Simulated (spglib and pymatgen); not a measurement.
# Rb2PtCl6: one structure

```
CELL_PARAMETERS angstrom
      0.00000     4.98732     4.98732
      4.98732     0.00000     4.98732
      4.98732     4.98732     0.00000
ATOMIC_POSITIONS crystal
  Rb 0.25000 0.25000 0.25000
  Rb 0.75000 0.75000 0.75000
  Pt 0.00000 0.00000 0.00000
  Cl 0.76586 0.23414 0.76586
  Cl 0.23414 0.76586 0.23414
  Cl 0.76586 0.23414 0.23414
  Cl 0.23414 0.76586 0.76586
  Cl 0.76586 0.76586 0.23414
  Cl 0.23414 0.23414 0.76586
```

### Question
Convert this structure to an XYZ file.

### Answer

```xyz
9
Lattice="0.0000 4.9873 4.9873 4.9873 0.0000 4.9873 4.9873 4.9873 0.0000" Properties=species:S:1:pos:R:3 pbc="T T T"
Rb     2.4937     2.4937     2.4937
Rb     7.4810     7.4810     7.4810
Pt     0.0000     0.0000     0.0000
Cl     4.9873     7.6392     4.9873
Cl     4.9873     2.3355     4.9873
Cl     2.3355     4.9873     4.9873
Cl     7.6392     4.9873     4.9873
Cl     4.9873     4.9873     7.6392
Cl     4.9873     4.9873     2.3355
```

Structure: Materials Project mp-23350, relaxed with DFT. Worked out with spglib and pymatgen to 0.01 Å.
